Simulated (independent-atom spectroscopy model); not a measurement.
Simulated: angle-resolved photoelectron peak ratio of a uniform film on a substrate, with effective attenuation lengths from TPP-2M inelastic mean free paths (nominal band gaps) corrected for elastic scattering by the single-scattering albedo, Dirac-Hartree-Slater cross sections, magic-angle geometry in the dipole approximation. Angles are from the surface normal. Film Ti (4.52 g/cm³) on MgO (3.58 g/cm³), photon energy 1486.7 eV, peaks Ti 2p3/2 (film) and Mg 1s (substrate).

Attenuation lengths: 1.82 nm for the film peak in the film, 0.468 nm for the substrate peak in the film and 0.545 nm in the substrate.

**Question.** The model is R = R∞·[1 − exp(−d/(L_f cos θ))]/exp(−d/(L_s cos θ)), with L_f and L_s the lengths of the film and substrate peaks in the film, and R∞ = 1.582 the ratio of the two bulk signals. How thick is the film?

| emission angle (°) | film/substrate ratio |
| --- | --- |
| 0 | 1.33 |
| 10 | 1.38 |
| 20 | 1.52 |
| 30 | 1.81 |
| 40 | 2.39 |
| 45 | 2.90 |
| 50 | 3.69 |
| 55 | 5.02 |

**Answer.** d = 0.55 nm. At normal emission 1 − exp(−d/L_f) = 0.260 and exp(−d/L_s) = 0.309, which gives R ≈ 1.33.
